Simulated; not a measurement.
Al₃Cu₂ and its competing phases

Level of theory: DFT PBE, scalar-relativistic, plane waves, PAW. Settings: cutoff 420 eV, Γ-centred meshes spaced at most about 0.3 Å⁻¹, and about 0.25 Å⁻¹ or finer for metals (2π included), Gaussian smearing. No spin polarisation.

Energies over the elements count from the elements' standard structures at the same level, with no fitted energy shifts.

These are static total energies at zero pressure.

The competitors are the elements and 6 reference phases of this chemical system (from databases or known types: Al2Cu, Al3Cu, Al3Cu2, Al4Cu9, AlCu, AlCu3), relaxed at the same level; other known phases may be missing.

The candidate was reached from: Al and Cu ordered on fcc sites, changed on relaxing.

```cif
data_structure
_symmetry_space_group_name_H-M 'I4/mmm'
_symmetry_Int_Tables_number 139
_cell_length_a 2.7892
_cell_length_b 2.7892
_cell_length_c 18.5165
_cell_angle_alpha 90.000
_cell_angle_beta 90.000
_cell_angle_gamma 90.000
_cell_volume 144.05
loop_
_atom_site_label
_atom_site_type_symbol
_atom_site_symmetry_multiplicity
_atom_site_Wyckoff_symbol
_atom_site_fract_x
_atom_site_fract_y
_atom_site_fract_z
_atom_site_occupancy
Al1 Al 4 e 0.00000 0.00000 0.38473 1
Al2 Al 2 a 0.00000 0.00000 0.00000 1
Cu1 Cu 4 e 0.50000 0.50000 0.29500 1
```

The lowest competing mixture at this composition:

| phase | space group | source | share of atoms | ΔE_f (eV/atom) |
| --- | --- | --- | --- | --- |
| AlCu | P-1 (No. 2) | Materials Project | 0.4000 | -0.220 |
| Al2Cu | Fm-3m (No. 225) | Materials Project | 0.6000 | -0.185 |

Q: What are the hull's energy here, the candidate's formation energy and its margin?

A: The hull lies at -0.199 eV/atom, the weighted sum of the last column. The candidate has -0.078 eV/atom, which is 121 meV/atom above it. The candidate matches no cell in the subsets of the Crystallography Open Database and the Materials Project at hand. It is metastable at best. Whether it is a true minimum wasn't tested by phonons.
